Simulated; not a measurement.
Ge3H:
```
CELL_PARAMETERS angstrom
      3.99794     0.00000     0.00000
     -1.99897     3.46232     0.00000
      0.00000     0.00000    47.00000
ATOMIC_POSITIONS crystal
  Ge 0.00000 0.00000 0.42277
  Ge 0.33333 0.66667 0.43940
  Ge 0.33333 0.66667 0.49131
  Ge 0.66667 0.33333 0.50869
  Ge 0.66667 0.33333 0.56060
  Ge 0.00000 0.00000 0.57723
  H  0.00000 0.00000 0.39000
  H  0.00000 0.00000 0.61000
```
Free-standing layer in the xy plane with vacuum along z and no interaction between images.

In-plane strain on the r²SCAN+D4-relaxed layer, atoms relaxed; DFT-r²SCAN+D4 with PAW potentials. Band edges on the k-mesh, from the upper vacuum level. Strained cells keep their symmetry and size, so buckling under compression is not allowed; words on stability below refer to the unstrained layer.

```csv
strain x / y (%),ΔE (meV/atom),tension xx (N/m),tension yy (N/m),thickness (Å),VBM (eV),CBM (eV)
-2 / -2,8.5,-4.10,-4.10,10.41,-4.36,-3.19
-1 / 0,___,___,___,___,___,___
0 / 0,0.0,0.00,0.00,10.34,-4.56,-3.73
1 / 0,0.8,1.48,0.34,10.32,-4.57,-3.86
2 / 2,___,___,___,___,___,___
```

Task: Some entries are withheld; supply them.

Result: 
- 2 / 2, ΔE (meV/atom): 7.7
- 2 / 2, tension xx (N/m): 3.39
- 2 / 2, tension yy (N/m): 3.39
- 2 / 2, thickness (Å): 10.28
- 2 / 2, VBM (eV): -4.73
- 2 / 2, CBM (eV): -4.21
- -1 / 0, ΔE (meV/atom): 0.8
- -1 / 0, tension xx (N/m): -1.56
- -1 / 0, tension yy (N/m): -0.35
- -1 / 0, thickness (Å): 10.36
- -1 / 0, VBM (eV): -4.47
- -1 / 0, CBM (eV): -3.60

Space group P-3m1 (diamond (111) sheet of 3 bilayers). The layer was typed in or built on a layer type; whether it exists free-standing was not checked. The cell was relaxed with r²SCAN+D4 under the symmetry of its start; its stability against distortions is not shown here. Scalar-relativistic: spin–orbit coupling is off unless named, which matters more the heavier the elements.

Potentials: the later of the program's two PAW sets.

Edges and masses are those of Kohn–Sham bands, whose gap is no quasiparticle gap.
